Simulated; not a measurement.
Mg2Ge (anti-fluorite, Fm-3m) under volume change, plane-wave PAW PBE, scaled uniformly.

```csv
V (Å³/atom),E − E(relaxed) (meV/atom),P (GPa),gap on the k-mesh (eV)
20.076,32.5,5.70,0.07
20.738,13.7,3.50,0.11
21.400,3.2,1.61,0.14
22.062,0.0,0.00,0.16
22.724,3.0,-1.39,0.19
23.386,11.2,-2.57,0.21
24.048,24.0,-3.58,0.23
```

Q: What does a third-order Birch–Murnaghan fit give for V₀, B₀ and B′?

A: V₀ = 22.06 Å³/atom, B₀ = 49.7 GPa, B′ = 4.2.

The cell was relaxed with PBE under the symmetry of its start. Scalar-relativistic: spin–orbit coupling is off unless named, which matters more the heavier the elements.

Potentials: the later of the program's two PAW sets.
